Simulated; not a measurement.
**RaB in the WC-type structure**

Method: PBE, scalar-relativistic; no spin polarisation; PAW, 600 eV, Γ-centred 10×10×10 mesh, 0.05 eV Gaussian smearing. The datasets are the program's generated set soft_2.

```
Ra B
1.0
     4.35830    0.00000    0.00000
    -2.17915    3.77440    0.00000
     0.00000    0.00000    3.79344
Ra B
1 1
Direct
  0.00000 0.00000 0.00000
  0.66667 0.33333 0.50000
```

The cell came from substitution into a structure type; whether the compound takes it is for experiment to say.

The cell has space group P-6m2 (read at 0.01 Å). In it the stress is 0.05, 0.05, 0.05, 0.00, 0.00, 0.00 GPa and the largest force component 0.000 eV/Å. Each change below starts from this cell, without further relaxation. Stress is in GPa, positive in compression, in the order xx, yy, zz, yz, xz, xy; energies are counted from the cell above and are free energies with the smearing's entropy, which match forces and stress in a metal.

Task: What happens when atom 2 (B) is moved by 0.02 Å along y?

Result: The energy changes by 0.4 meV per cell, and the force on it along the shift is -0.0435 eV/Å (−F/u = 2.17 eV/Å²). Stress: -0.06, 0.17, 0.05, 0.00, 0.00, 0.00.
```
atom  Fx (eV/Å)      Fy     Fz
 Ra1      0.000   0.044  0.000
  B2      0.000  -0.043  0.000
```

Task: What happens when atom 1 (Ra) is moved by 0.08 Å along z?

Result: The energy changes by 7.7 meV per cell, and the force on it along the shift is -0.192 eV/Å (−F/u = 2.40 eV/Å²). Stress: 0.11, 0.11, 0.07, 0.00, 0.00, 0.00.
```
atom  Fx (eV/Å)     Fy      Fz
 Ra1      0.000  0.000  -0.192
  B2      0.000  0.000   0.192
```
In a harmonic crystal the energy would rise by −½F·u = ½ × 2.40 × 0.08² eV = 7.7 meV, which matches.

Task: What stress follows from an engineering strain of -2 % in yz, atoms carried along?

Result: 0.06, 0.07, 0.05, 0.28, 0.00, 0.00 GPa; the energy changes by 1.1 meV per cell.
The change of the stress over the strain gives a clamped-atom stiffness of about 13.8 GPa for this component.
In a harmonic crystal the energy would rise by V(½Cε² − σ₀ε), with σ₀ the stress of the unstrained cell, = 1.1 meV, which matches.

Task: What stress follows from an engineering strain of -2 % in xx, atoms carried along?

Result: 0.88, 0.67, 0.25, 0.00, 0.00, 0.00 GPa; the energy changes by 3.5 meV per cell.
```
atom  Fx (eV/Å)      Fy     Fz
 Ra1      0.000  -0.045  0.000
  B2      0.000   0.045  0.000
```
The change of the stress over the strain gives a clamped-atom stiffness of about 41 GPa for this component, a secant value that lies under the elastic constant in tension and over it in compression, by several per cent for each per cent of strain.
In a harmonic crystal the energy would rise by V(½Cε² − σ₀ε), with σ₀ the stress of the unstrained cell, = 3.6 meV, which matches.

Task: All atoms and the cell are disturbed at random:
```xyz
2
Lattice="4.3650 -0.0080 0.0234 -2.1894 3.7549 -0.0106 0.0204 0.0011 3.7814" Properties=species:S:1:pos:R:3 pbc="T T T"
Ra    0.0328   -0.0024   -0.0100
B     2.1576    1.2493    1.9128
```
Give the energy change, the stress and the forces.

Result: 6.8 meV per cell; stress 0.24, 0.36, 0.30, -0.02, -0.18, 0.41 GPa.
```
atom  Fx (eV/Å)      Fy      Fz
 Ra1     -0.154   0.016   0.057
  B2      0.153  -0.016  -0.057
```

Task: All atoms and the cell are disturbed at random:
```
CELL_PARAMETERS angstrom
4.32995 0.00073 0.01368
-2.16435 3.84659 -0.01839
0.01190 -0.01161 3.80925
ATOMIC_POSITIONS crystal
Ra 0.99247 0.99623 0.99338
B 0.67420 0.33711 0.50662
```
Give the energy change, the stress and the forces.

Result: 6.4 meV per cell; stress -0.36, -0.37, -0.27, 0.07, -0.05, -0.28 GPa.
| atom | Fx (eV/Å) | Fy | Fz |
| --- | --- | --- | --- |
| Ra1 | 0.092 | 0.010 | 0.113 |
| B2 | -0.092 | -0.010 | -0.113 |

No spin–orbit coupling, a notable omission for heavy elements. The cell is a metal with an odd number of electrons, and spin polarisation wasn't tried.

Time and hardware: 7 timed runs behind this (PBE single point; inputs of 2 atoms) took 12 to 50 s of wall time each (median 26 s), on 2 threads (processor not recorded). The program was a development build.
